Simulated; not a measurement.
**Stress against strain in Ti**

```
CELL_PARAMETERS angstrom
0.00000 2.03000 2.03000
2.03000 0.00000 2.03000
2.03000 2.03000 0.00000
ATOMIC_POSITIONS crystal
Ti 0.00000 0.00000 0.00000
```

The conventional cell has a = 4.060 Å, b = 4.060 Å, c = 4.060 Å, α = 90.00°, β = 90.00°, γ = 90.00°. Ti (atom 1) is surrounded by 12 Ti at 2.87 Å.

The geometry is COD entry 1534878, unchecked; take it as a test cell.

The calculation used DFT, LDA, all-electron LAPW, scalar-relativistic.

The runs use a Γ-centred 15×15×15 k mesh, Fermi–Dirac smearing of 0.05 eV, basis error target 0.25 meV/atom, no spin polarisation.

The strain is applied along the Cartesian axes of the cell as listed (γ is the engineering shear, twice εxy = εyz = εzx). Fractional coordinates are held (clamped ions).

σ is the change of stress from the unstrained cell, whose pressure is -4.82 GPa (positive in compression); in σ tension is positive, so slopes are stress–strain coefficients at that pressure. In a metal the k mesh adds noise.

Only quantities that a quadratic follows smoothly over the whole series are listed; rougher ones are left out.

| γ | σxy (GPa) |
| --- | --- |
| -0.0300 | -1.63 |
| -0.0200 | -1.03 |
| -0.0100 | -0.50 |
| 0.0000 | 0.00 |
| 0.0100 | 0.49 |
| 0.0300 | 1.51 |

(1) Fit the series and read off the stiffness at zero strain.

(2) One run, at γ = 0.0200, is withheld. Predict its row.

Results:

(1) Least-squares fits y = p0 + p1 x + p2 x² to the rows give σxy (GPa): p1 = 51.8, p2 = -68. So C44 (clamped ions) = 52 GPa.

(2) The fits give 1.02; the run gave 1.00.

Time and hardware: 7 timed runs behind this needed 8.1 to 14 s of wall time each (median 12 s), on one thread of Arm Neoverse V2 or Intel Xeon 6975P-C (Granite Rapids). Launch command: `dft run input.yaml --threads 1 --pin off --max-ram 3072MiB --backend cpu --events-out ev --progress --plain --runs-dir out`. The hosts were shared, and the program was a development build.
